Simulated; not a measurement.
ZnSe:
```
CELL_PARAMETERS angstrom
      0.00000     2.60653     2.60653
      2.60653     0.00000     2.60653
      2.60653     2.60653     0.00000
ATOMIC_POSITIONS crystal
  Zn 0.00000 0.00000 0.00000
  Se 0.50000 0.50000 0.50000
```

Relaxed with LDA. Special points in fractions of this cell's reciprocal vectors: Γ (0.000, 0.000, 0.000); X (0.500, 0.000, 0.500); U (0.625, 0.250, 0.625); K (0.375, 0.375, 0.750); L (0.500, 0.500, 0.500); W (0.500, 0.250, 0.750).

**Question.** List the band energies nearest the Fermi level at these points for plane-wave PAW LDA.

**Answer.** In eV from the Fermi level; about four levels below and three above (degenerate sets whole), none deeper than 8.9 eV; … stands for higher levels left out; points with the same levels are listed once.

```json
[
 {"k": "Γ", "below": "-6.82 -6.82 -6.82 -0.51 -0.51 -0.51", "above": "1.08 …"},
 {"k": "X", "below": "-5.57 -2.71 -2.71 -1.15", "above": "4.83 …"},
 {"k": "U", "below": "-6.46 -4.81 -4.75 -1.89", "above": "1.12 6.73 8.69"},
 {"k": "L", "below": "-6.68 -6.68 -5.93 -0.05 -0.05", "above": "3.25 4.91 4.91"},
 {"k": "W", "below": "-6.36 -4.27 -4.27 -4.10", "above": "3.27 5.99 …"}
]
```

Space group Fm-3m (rock salt). This is a known high-pressure phase of the composition, computed here at zero pressure and temperature. The cell was relaxed with LDA under the symmetry of its start; of distortions, only those at the zone centre were tested. Spin–orbit coupling is left out wherever it is not named.

Potentials: the earlier of the program's two PAW sets. The files were generated under PBE; for other functionals the program regenerates the frozen cores, and for LDA and PBEsol the local potential too.
